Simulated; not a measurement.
The relaxed structure here is a generated cell of Ru: the first start was made by a random draw of sites in a space group, and the end was not matched to a known phase here, so it may be hypothetical. Known forms of Ru include space group No. 194.

A relaxed structure of Ru. Space group P6/mmm (No. 191). Level of theory: PBEsol (plane waves to 420 eV, PAW, scalar-relativistic).

```cif
data_Ru2
_chemical_formula_sum 'Ru2'
_space_group_name_H-M_alt 'P6/mmm'
_space_group_IT_number 191
_space_group_name_Hall '-P 6 2'
_cell_length_a 4.16627
_cell_length_b 4.16627
_cell_length_c 2.42660
_cell_angle_alpha 90.000
_cell_angle_beta 90.000
_cell_angle_gamma 120.000
loop_
_atom_site_label
_atom_site_type_symbol
_atom_site_symmetry_multiplicity
_atom_site_Wyckoff_symbol
_atom_site_fract_x
_atom_site_fract_y
_atom_site_fract_z
_atom_site_occupancy
Ru1 Ru 2 c 0.33333 0.66667 0.00000 1
```

Volume per atom: 18.24 Å³
Band gap: no gap (metallic)
Density of states at the Fermi level: about 1.2 states/eV/atom (0.05 eV Fermi–Dirac broadening, 13×13×19 k-mesh)
Shortest distances: Ru–Ru 2.41 Å
k-mesh: 13×13×19

No spin polarisation in the result.

The run could not lose the symmetry of its start, so the end can be a saddle point.

All atoms sit on sites fixed by symmetry, so only the cell could relax.
